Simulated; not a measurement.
An unnamed-code run. Input:

Unnamed-code input:
```yaml
crystal:
  lattice:
    - [2.1934810975, 1.2664069021, 10.0936428163]
    - [-2.1934810975, 1.2664069021, 10.0936428163]
    - [0.0, -2.5328138042, 10.0936428163]
  atoms:
    - { symbol: Bi, position: [0.5998425816, 0.5998425816, 0.5998425816] }
    - { symbol: Bi, position: [0.4001574184, 0.4001574184, 0.4001574184] }
    - { symbol: Te, position: [0.7907056777, 0.7907056777, 0.7907056777] }
    - { symbol: Te, position: [0.2092943223, 0.2092943223, 0.2092943223] }
    - { symbol: Te, position: [0.0, 0.0, 0.0] }
kpoints:
  mp_grid: { grid: [7, 7, 7] }
  band_path:
    path:
      - [[0.0, 0.0, 0.0], [0.5, 0.5, 0.5], [0.8228388898, 0.1771611102, 0.5]]  # Γ-T-H_2
      - [[0.5, -0.1771611102, 0.1771611102], [0.5, 0.0, 0.0], [0.0, 0.0, 0.0], [0.3385805551, -0.3385805551, 0.0]]  # H_0-L-Γ-S_0
      - [[0.6614194449, 0.0, 0.3385805551], [0.5, 0.0, 0.5], [0.0, 0.0, 0.0]]  # S_2-F-Γ
      - [VBM, CBM]
    npoints: 16
basis: { xc_grid: 2 }
hamiltonian:
  xc: pbe
  dispersion: d3bj
  pseudopotentials: { kind: paw }
scf:
  n_extra_bands: 10
  convergence: { dr2_threshold: 0.0000000001 }
  occupations: { method: fixed }
checkpoint: { write: static.run }
output:
  forces: true
  stress: true
  eigenvalues: true
  cutoff_correction: 700 eV
  dos:
    e_range: [-15.0, 12.0]
    de: 0.05
    nscf_kmesh: { grid: [11, 11, 11] }
    projected: { site_lists: { cell: [Bi, Te] } }
```

Output (shortened):

```
basis.fft_grid_basis auto: the FFT boxes are laid along the combinations [[1, 0, -1], [0, 1, -1], [0, 0, 1]] of the cell's own vectors, 4.387, 4.387 and 10.407 …
Pseudopotentials: kind: paw
Pseudopotential: Bi, paw, valence charge 15
Pseudopotential: Te, paw, valence charge 16
Functional definition: PBE
Crystal: 5 atoms, lattice volume = 168.231 Å³
Basis set: ecut = 420 eV, 3303 PW (Γ), FFT grids on a1−a3, a2−a3, a3, exchange–correlation on 60×60×144 points (8 copies of the dense FFT grid, shifted against one another)
Bands: 49, of which v1, the nominal top of the filled ones, is band 39 counted from 1 (38 counted from 0)
Symmetry: 12 space group operations
Space group: R-3m (ITA 166), of the structure as read, at distance tolerance 5.5e-5 Å
k-points: 44 of 343
Initial wavefunctions: pseudopotential atomic-orbital guess
Eigensolver: davidson
Functional: x = pbe(κ = 0.804, μ = 0.2195149727645171), c = pbe(β = 0.06672455060314922)
SCF iter   1: F=—  HF=-45736.351985 eV  |F-HF|=—  |Δ(HF+E_count)|=         —  Δρ=1.02e-3  dr2=2.55e-3  ethr=1.77e-3  ⟨swp⟩=5.2  Hψ=7129  notcnv=0  defer=335
all-band conjugate gradients solve this SCF's bands
preconditioner: auto → Resta (q_TF=auto, 2.400 Å⁻¹)
SCF iter   2: F=—  HF=-45736.348693 eV  |F-HF|=—  |Δ(HF+E_count)|=   3.29e-3  Δρ=5.28e-4  dr2=5.80e-4  ethr=3.27e-6  ⟨swp⟩=3.0  Hψ=4529  notcnv=0  defer=348
SCF iter   3: F=—  HF=-45736.348820 eV  |F-HF|=—  |Δ(HF+E_count)|=   1.26e-4  Δρ=2.70e-4  dr2=1.56e-4  ethr=7.43e-7  ⟨swp⟩=2.1  Hψ=3099  notcnv=0  defer=348
SCF iter   4: F=—  HF=-45736.348910 eV  |F-HF|=—  |Δ(HF+E_count)|=   9.00e-5  Δρ=9.66e-5  dr2=5.42e-5  ethr=2.00e-7  ⟨swp⟩=2.0  Hψ=2657  notcnv=0  defer=320
SCF iter   5: F=—  HF=-45736.348941 eV  |F-HF|=—  |Δ(HF+E_count)|=   3.18e-5  Δρ=4.54e-5  dr2=4.31e-6  ethr=6.95e-8  ⟨swp⟩=1.6  Hψ=2317  notcnv=0  defer=211
SCF iter   6: F=—  HF=-45736.348931 eV  |F-HF|=—  |Δ(HF+E_count)|=   9.99e-6  Δρ=8.93e-6  dr2=1.49e-7  ethr=5.53e-9  ⟨swp⟩=3.0  Hψ=3740  notcnv=0  defer=174
SCF iter   7: F=—  HF=-45736.348932 eV  |F-HF|=—  |Δ(HF+E_count)|=   2.31e-7  Δρ=2.87e-6  dr2=2.03e-8  ethr=1.91e-10  ⟨swp⟩=2.0  Hψ=3099  notcnv=0  defer=174
SCF iter   8: F=—  HF=-45736.348932 eV  |F-HF|=—  |Δ(HF+E_count)|=   2.15e-9  Δρ=1.17e-6  dr2=2.15e-9  ethr=2.61e-11  ⟨swp⟩=2.0  Hψ=3319  notcnv=0  defer=174
SCF iter  10: F=-45736.348932 eV  HF=-45736.348932 eV  |F-HF|=1.46e-11  |Δ(HF+E_count)|=  1.09e-10  Δρ=5.82e-8  dr2=8.65e-12  ethr=1.00e-12  ⟨swp⟩=16.1  Hψ=13096  notcnv=0
SCF 1 converged in 10 iterations: F = -45736.348932 eV  dr2 = 8.65e-12
NSCF: frozen V_eff on 32 k-points
NSCF: frozen V_eff on 32 k-points
NSCF: frozen V_eff on 32 k-points
NSCF: frozen V_eff on 32 k-points
NSCF: frozen V_eff on 12 k-points
NSCF: frozen V_eff on 24 k-points
NSCF: frozen V_eff on 32 k-points
NSCF: frozen V_eff on 1 k-points
NSCF: frozen V_eff on 29 k-points
NSCF: frozen V_eff on 23 k-points
NSCF: frozen V_eff on 9 k-points
NSCF: frozen V_eff on 3 k-points
NSCF: frozen V_eff on 132 k-points
NSCF: frozen V_eff on 146 k-points
SCF converged after 10 iterations
Free energy (F): -45736.348932 eV
Harris-Foulkes:  -45736.348932 eV  (|F-HF|=1.46e-11)
Internal energy: -45736.348932 eV  (E = F + TS)
E sigma→0 (E₀):  -45736.348932 eV
Estimated correction to a cutoff of 700 eV: -0.005920 eV
Fermi energy:    9.421348 eV
--- Per-component energies (eV) ---
  E_band       = -984.158310
  E_kinetic    = 1144.817549
  E_local      = -6831.394848  (includes V_loc(G=0)·N_el)
  E_nonlocal   = 191.573498
  E_hartree    = 3412.198280
  E_xc         = -676.766946
  E_vxc        = -602.279936  (∫ρ·V_xc dr)
  E_paw        = -35312.388334  (= ΣΔE_a)
  E_vpaw       = -1711.269611  (= ΣTr[D̂ρ^β])
  E_aug_tail   = -0.001469  (compensation charges beyond the density's cutoff)
  E_ewald      = -7662.132483
  E_disp       = -2.254177  (pairwise vdW)
  E_smearing   =  0.000000  (= −TS)
  E_closure    = 0.000000  (closes the sum)
  Σ components = -45736.348932   (vs F -45736.348932, Δ=0.00e0)
  [band-id]    e_kinetic+e_local+e_nonlocal+2·e_hartree+e_vxc+e_vpaw+e_augmentation_tail = -984.158258   (vs E_band -984.158310, Δ=5.26e-5)
--- Forces (eV/Å), atoms counted from 1 ---
  atom   1  Bi     0.00000000     0.00000000     0.00047060
  atom   2  Bi     0.00000000     0.00000000    -0.00047060
  atom   3  Te     0.00000000     0.00000000     0.00097275
  atom   4  Te     0.00000000     0.00000000    -0.00097275
  atom   5  Te     0.00000000     0.00000000     0.00000000
  max |Σ_I F_I| component: 2.31e-18 eV/Å
--- Stress (GPa, compression-positive) ---
        0.001055       0.000000       0.000000
        0.000000       0.001055       0.000000
        0.000000       0.000000      -0.003333
  P = ⅓ Tr σ = -0.0004 GPa (-0.004 kbar)
  The stress holds the Pulay correction. Without it, at fixed plane waves, as pw.x and ABINIT print it: P = -0.0287 GPa
  The stress includes an estimate of the error left by incomplete SCF convergence (largest component  0.0000 GPa; it does not cover the PAW one-centre terms).
--- Band table (eV; the first three rows and the last of 44) ---
  k-point 0: bands = ["-27.3050", "-27.3050", "-27.2996", "-27.2980", "-27.2980", "-27.2974", "-27.2958", "-27.2958", "-27.2955", "-27.2955", "-27.1463", "-27.1402", "-27.1402", "-27.1110", "-27.1110", "-13.7980", "-13.7980", "-13.7961", "-13.7961", "-13.7891", "-13.7878", "-13.7851", "-13.7851", "-13.7836", "-13.7836", "-3.9560", "-3.2104", "-2.0215", "0.5232", "0.9665", "7.0963", "7.3418", "7.6494", "7.6494", "7.6681", "7.6681", "8.5252", "8.5252", "9.4213", "9.6848", "10.0419", "10.0419", "11.3792", "11.5400", "11.5400", "14.2569", "14.7445", "15.3544", "15.3544"]
  k-point 1: bands = ["-27.3050", "-27.3048", "-27.2993", "-27.2982", "-27.2977", "-27.2976", "-27.2959", "-27.2959", "-27.2954", "-27.2953", "-27.1461", "-27.1403", "-27.1403", "-27.1110", "-27.1108", "-13.7997", "-13.7977", "-13.7960", "-13.7942", "-13.7879", "-13.7868", "-13.7857", "-13.7849", "-13.7844", "-13.7832", "-3.7765", "-3.0598", "-1.8946", "0.3514", "0.8138", "6.2552", "6.3723", "7.0441", "7.0712", "7.7461", "8.0527", "8.2672", "8.4478", "8.7602", "10.6661", "10.7407", "10.8012", "11.3215", "11.4123", "12.0169", "13.7043", "14.3643", "15.4280", "15.5414"]
  k-point 2: bands = ["-27.3049", "-27.3042", "-27.2991", "-27.2987", "-27.2976", "-27.2970", "-27.2960", "-27.2958", "-27.2953", "-27.2952", "-27.1459", "-27.1405", "-27.1403", "-27.1109", "-27.1103", "-13.8044", "-13.8019", "-13.7933", "-13.7911", "-13.7893", "-13.7871", "-13.7835", "-13.7825", "-13.7816", "-13.7812", "-3.2523", "-2.6531", "-1.5598", "-0.2683", "0.3752", "5.1218", "5.7624", "6.0622", "6.5254", "6.9872", "7.1332", "8.3953", "8.4453", "8.7766", "10.4042", "10.7943", "10.9796", "12.0705", "12.2218", "12.9877", "13.5186", "14.9045", "15.2048", "16.3113"]
  k-point 43: bands = ["-27.3050", "-27.3048", "-27.2993", "-27.2982", "-27.2977", "-27.2976", "-27.2959", "-27.2959", "-27.2954", "-27.2953", "-27.1461", "-27.1403", "-27.1403", "-27.1110", "-27.1108", "-13.7997", "-13.7977", "-13.7960", "-13.7942", "-13.7879", "-13.7868", "-13.7857", "-13.7849", "-13.7843", "-13.7832", "-3.6284", "-3.3710", "-1.4218", "-0.3801", "1.2602", "6.1081", "6.6627", "7.1758", "7.2053", "7.3670", "7.6029", "8.3111", "8.6351", "9.1932", "10.0277", "10.3482", "10.9715", "11.6503", "11.7429", "12.1003", "14.0388", "14.5995", "14.8228", "15.4301"]
  band table: 49 of 49 bands, residual norms ≤ 1.0e-3 eV
```

Cost: around 100 core-seconds (rough) on shared cores.

The PBE+D3(BJ) relaxation kept the symmetry of its start. Scalar-relativistic: spin–orbit coupling is off unless named, which matters more the heavier the elements.

Potentials: the later of the program's two PAW sets.

The unnamed code is a plane-wave DFT program.
